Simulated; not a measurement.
According to the unnamed program at the PBEsol level (PAW), GaMo$_{2}$N in the hexagonal phase (P6_3/mmc; Ga on 2d, Mo on 4f, N on 2a) relaxes to a = 2.846 Å, c = 14.247 Å. Ga has 12 nearest neighbours from 2.75 Å (anticuboctahedral); N has 6 nearest neighbours from 2.13 Å (octahedral). Against the elements it lies at -0.26 eV/atom, with no fitted shifts.

Electronic character: metallic (no gap). The magnetic state found is non-magnetic (starting moments vanished).

The relaxed-ion elastic constants in GPa are C11 = 262, C12 = 225, C13 = 200, C33 = 393, C44 = 103. The elastic constants imply a Debye temperature near 338 K.

The start of the workflow was typed in or built on a structure type; neither database checked (COD, Materials Project) lists it. Its standing as an ambient phase is unchecked. Symmetry was held in the PBEsol relaxation; whether a distortion lowers the energy is not shown. The workflow began spin-polarised and lost its moments. As this level gives no gap, shear constants depend on the k-mesh and smearing (Fermi–Dirac, 0.1 eV here). The references are the lowest solids computed at this level, not always the standard phases (solids in place of the gases). Scalar-relativistic: spin–orbit coupling is off unless named, which matters more the heavier the elements.

Potentials: the earlier of the program's two PAW sets. The files were generated under PBE; for other functionals the program regenerates the frozen cores, and for LDA and PBEsol the local potential too.
